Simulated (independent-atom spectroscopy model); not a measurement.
X-ray reflectivity of InSb / SiO₂ / NbN / LiF / Si

Model calculation of the specular X-ray reflectivity by Parratt recursion with Névot-Croce roughness and Henke factors; no beam divergence or background; θ is the grazing angle of incidence, not 2θ. Photon energy 8047.8 eV; layers from the top.

| layer | density (g/cm³) | thickness (nm) | roughness of its top (nm) |
| --- | --- | --- | --- |
| InSb | 5.13 | 23.9 | 0.41 |
| SiO₂ | 2.13 | 6.66 | 0.46 |
| NbN | 7.51 | 28.6 | 0.51 |
| LiF | 2.38 | 14.8 | 0.85 |
| Si | 2.33 | substrate | 0.66 |

(θ (°), log₁₀ R): (0.060, -0.02), (0.070, -0.02), (0.080, -0.03), (0.090, -0.03), (0.100, -0.03), (0.110, -0.04), (0.120, -0.04), (0.130, -0.04), (0.140, -0.05), (0.150, -0.05), (0.160, -0.06), (0.170, -0.06), (0.180, -0.07), (0.190, -0.07), (0.200, -0.08), (0.210, -0.09), (0.220, -0.10), (0.230, -0.11), (0.240, -0.12), (0.250, -0.13), (0.260, -0.15), (0.270, -0.18), (0.280, -0.23), (0.290, -0.31), (0.300, -0.48), (0.310, -0.40), (0.320, -0.31), (0.330, -0.37), (0.340, -0.53), (0.350, -0.87), (0.360, -1.64), (0.370, -1.19), (0.380, -0.74), (0.390, -0.65), (0.400, -0.76), (0.410, -0.86), (0.420, -0.83), (0.430, -0.90), (0.440, -1.17), (0.450, -1.76)

The reflectivity stays below one half from 0.29° on. Away from its ends the grid shows 3 minima deeper than 0.02 in log₁₀ R, and log₁₀ R is -1.8 at 0.45°.
